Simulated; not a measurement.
## Levels of theory on AcAs (WC-type start)

The compound was started in one structure type and brought to zero pressure at each level (plane-wave PAW code unnamed, Gaussian smearing of 0.05 eV, scalar-relativistic unless SOC, spin–orbit coupling, is named).

The structure was built from a prototype; whether the compound forms in it isn't claimed.

The cell at PBEsol (neighbours within 15 % of each site's shortest distance, so a longer bond may be listed from one end only): The structure is hexagonal, space group P-6m2 (No. 187). Conventional cell: a = 4.325 Å, b = 4.325 Å, c = 3.962 Å, α = 90.00°, β = 90.00°, γ = 120.00°. Around Ac (site symmetry -6m2) lie 6 As at 3.19 Å. As (site symmetry -6m2) is surrounded by 6 Ac at 3.19 Å.

| level | cutoff (eV) | k-mesh | final group | a (Å) | c (Å) | V (Å³/atom) | gap (eV) | B0 (GPa) | E_f (eV/atom) |
| --- | --- | --- | --- | --- | --- | --- | --- | --- | --- |
| PBEsol | 600 | 8×8×8 | P-6m2 | 4.325 | 3.962 | 32.08 | ≈0 (semimetal) | 58 | -1.20 |
| PBE | 600 | 10×10×8 | P-6m2 | 4.386 | 4.017 | 33.46 | under 0.1 | 54 | -1.24 |

Problem. Estimate the row for r²SCAN (600 eV, 10×10×8 mesh).

Solution. final group P-6m2, a (Å) 4.384, c (Å) 4.019, V (Å³/atom) 33.45, gap (eV) under 0.1, B0 (GPa) 57.

Volumes against PBE: PBEsol −4.1 %, r²SCAN 0.0 %. PBEsol < PBE is the usual order of volumes: a stronger gradient correction lowers the energy of inhomogeneous, expanded densities and so lengthens the bonds (here 1.4 % in length from PBEsol to PBE, a third of the change in volume). Of these two, the larger cell is the softer: stretching the PBEsol crystal to the PBE volume along its own (Murnaghan) curve would take its modulus to B0 (V0/V)^B0′ = 58 × (32.08/33.46)^3.8 = 49 GPa, against 54 GPa found, so volume alone would soften it more than is found. The formation energy spans 0.04 eV/atom over the functionals (PBE lowest, PBEsol highest); the spread holds the functional's effect on the elements as well as on the compound.

The heavy elements are treated without spin–orbit coupling. All functionals run on datasets generated with PBE. Semimetal marks a closed-shell electron count whose filled and empty bands touch or overlap (in eV, over the k-mesh); semilocal functionals overstate such overlaps, so the smaller ones may in fact be gaps. The gaps are differences of one-electron levels. E_f is the formation energy from the elements run alike, at 0 K, without zero-point energy or dispersion between the molecules, chains or layers of the solid elements; it is good to about 0.01 eV/atom as a calculation.

All runs used the PAW datasets of the set soft_2.

Wall times with 2 atoms in the input, where recorded: PBEsol single point, 6.9 s on 4 threads; PBEsol fixed-volume relaxation (4 runs), 7.4 to 12 s each on 4 threads; PBE fixed-volume relaxation (7 runs), 24 to 30 s each on 2 threads; PBE single point, 33 s on 2 threads; r2SCAN fixed-volume relaxation (5 runs), 55 to 69 s each on 2 threads; r2SCAN single point, 68 s on 2 threads. They ran on Arm Neoverse V2 or Intel Xeon Platinum 8488C (Sapphire Rapids), where recorded. Launch command of the longest: `dft run input.yaml --threads 2 --pin off --max-ram 3072MiB --backend cpu --events-out ev --progress --plain --runs-dir out`. This isn't a like-for-like benchmark. Some hosts were shared with other jobs. The program was a development build.
